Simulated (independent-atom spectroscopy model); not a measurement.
Calculated thin-foil intensities (RBEB ionisation, xraylib yields and rates) for an ideal detector. Only a fixed set of main lines is modelled (Kα, Kβ; from Sc Lℓ, Lη, Lα, Lβ1-4,6,15, Lγ1-3; from Gd Mα and Mβ, which are rough), and Siegbahn partners within 80 eV are merged at their weighted mean. Lines under 0.5 % are left out. Conditions: 300 keV beam, spectrum up to 40 keV.

Problem. Every element of the compound shows at least one peak. Which elements are present, and in what ratio?

```
energy (keV)  relative intensity
       0.525               100.0
       3.188                 1.3
       3.604                35.8
       3.844                15.7
       3.915                 6.0
       3.954                 2.4
       4.101                 4.5
       4.331                0.78
       4.349                 2.0
       4.465                62.7
       4.600                 1.2
       4.827                28.0
       4.897                11.1
       4.993                 1.3
       4.994                0.54
       5.157                 9.9
       5.531                 4.5
       5.633                32.6
       5.804                 2.5
       6.196                 2.2
       6.206                14.5
       6.317                 3.2
       6.587                 5.4
       7.183                 2.5
       7.482                 1.3
      26.111                 3.6
      26.359                 6.7
      29.710                 1.9
      31.817                 5.3
      32.194                 9.8
      36.353                 2.9
      37.257                0.62
      39.522                 1.9
```

In this model the signal per atom, relative to the largest, is 0.465 for the peak at 0.525, 1.00 for the peak at 3.604, 0.875 for the peak at 4.465, 0.912 for the peak at 5.633.

Solution. Ba₂SmSbO₆. Assignments: 0.525 O Kα1,2, 3.188 Sb Lℓ, 3.604 Sb Lα1,2, 3.844 Sb Lβ1, 3.915 Sb Lβ3,4, 3.954 Ba Lℓ, 4.101 Sb Lβ2,15, 4.331 Ba Lη, 4.349 Sb Lγ1, 4.465 Ba Lα1,2, 4.600 Sb Lγ2,3, 4.827 Ba Lβ1, 4.897 Ba Lβ3,4, 4.993 Sm Lℓ, 4.994 Ba Lβ6, 5.157 Ba Lβ2,15, 5.531 Ba Lγ1, 5.633 Sm Lα1,2, 5.804 Ba Lγ2,3, 6.196 Sm Lβ4, 6.206 Sm Lβ1, 6.317 Sm Lβ3, 6.587 Sm Lβ2,15, 7.183 Sm Lγ1, 7.482 Sm Lγ2,3, 26.111 Sb Kα2, 26.359 Sb Kα1, 29.710 Sb Kβ1,3, 31.817 Ba Kα2, 32.194 Ba Kα1, 36.353 Ba Kβ1,3, 37.257 Ba Kβ2, 39.522 Sm Kα2. Intensity over signal per atom gives O 100.0/0.465 ≈ 210, Sb 35.8/1.00 ≈ 36, Ba 62.7/0.875 ≈ 72, Sm 32.6/0.912 ≈ 36, in the ratio 6 : 1 : 2 : 1.
